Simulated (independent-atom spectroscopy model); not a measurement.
Na₂Ni₃O₇: ion backscattering

Material: Na₂Ni₃O₇, density 4.048 g/cm³ (from a DFT-relaxed cell). Simulated ion backscattering from a thin film (Rutherford cross sections with L'Ecuyer screening, mean atomic weights, no energy loss or resonances); ideal resolution, and atoms about as light as the ion give no peak.

Input settings:

```yaml
task: "rbs"
elements: ["Na", "Ni", "O"]
counts: [2, 3, 7]
density: 4.048   # g/cm^3
ion: "H"
ion_energy: 0.2   # MeV
scattering_angle: 165   # deg
```

Conditions: 0.2 MeV ¹H ions, scattering angle 165°.

```
energy (keV)  assignment  relative intensity  kinematic factor  cross section (b/sr)
       156.1           O                19.2            0.7805                  2.12
       168.3          Na                10.4            0.8417                  4.02
       186.9          Ni               100.0            0.9347                  25.7
```

Task: How do the shares of the listed intensity compare with the atomic fractions?

Result: Ni: 77.1 % of the intensity, 25.0 % of the atoms; O: 14.8 % of the intensity, 58.3 % of the atoms; Na: 8.0 % of the intensity, 16.7 % of the atoms. The Rutherford cross section grows roughly as Z².
